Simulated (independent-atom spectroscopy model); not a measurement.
Angle-resolved photoemission from 3.1 nm AlAs on GaAs

Calculated: angle-resolved photoelectron peak ratio of a uniform film on a substrate, with effective attenuation lengths from TPP-2M inelastic mean free paths (nominal band gaps) corrected for elastic scattering by the single-scattering albedo, Dirac-Hartree-Slater cross sections, magic-angle geometry in the dipole approximation. Angles are from the surface normal. Film AlAs (3.68 g/cm³) on GaAs (5.32 g/cm³), photon energy 1486.7 eV, peaks Al 2s (film) and Ga 2p3/2 (substrate).

Attenuation lengths: 2.62 nm for the film peak in the film, 0.904 nm for the substrate peak in the film and 0.826 nm in the substrate.

The ratio is R = R∞·[1 − exp(−d/(L_f cos θ))]/exp(−d/(L_s cos θ)), with L_f and L_s the first two lengths and R∞ = 0.1103 the ratio of the bulk signals, which holds the third.

| emission angle (°) | film/substrate ratio |
| --- | --- |
| 0 | 2.36 |
| 10 | 2.51 |
| 20 | 3.03 |
| 30 | 4.30 |
| 40 | 7.62 |
| 45 | 11.4 |
| 50 | 19.2 |
| 55 | 37.9 |
